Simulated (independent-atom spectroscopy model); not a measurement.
# Ion backscattering of CaSn₂Rh

Material: CaSn₂Rh, density 7.078 g/cm³ (from a DFT-relaxed cell). Calculated for a thin film: kinematic factor at the mean atomic weight, Rutherford cross section in the laboratory frame with L'Ecuyer screening, area = atoms × cross section. Energy loss, isotope splitting and nuclear resonances are left out, resolution is ideal, and atoms about as light as the ion give no peak.

Input settings:

```yaml
task: "rbs"
elements: ["Ca", "Sn", "Rh"]
counts: [1, 2, 1]
density: 7.078   # g/cm^3
ion: "H"
ion_energy: 0.3   # MeV
scattering_angle: 120   # deg
```

Conditions: 0.3 MeV ¹H ions, scattering angle 120°.

```
energy (keV)  assignment  relative intensity  kinematic factor  cross section (b/sr)
       278.2          Ca                 8.2            0.9274                  10.1
       291.3          Rh                40.7            0.9711                  50.5
       292.5          Sn               100.0            0.9749                  62.0
```

Q: How do the shares of the listed intensity compare with the atomic fractions?

A: Sn: 67.2 % of the intensity, 50.0 % of the atoms; Rh: 27.3 % of the intensity, 25.0 % of the atoms; Ca: 5.5 % of the intensity, 25.0 % of the atoms. The Rutherford cross section grows roughly as Z².
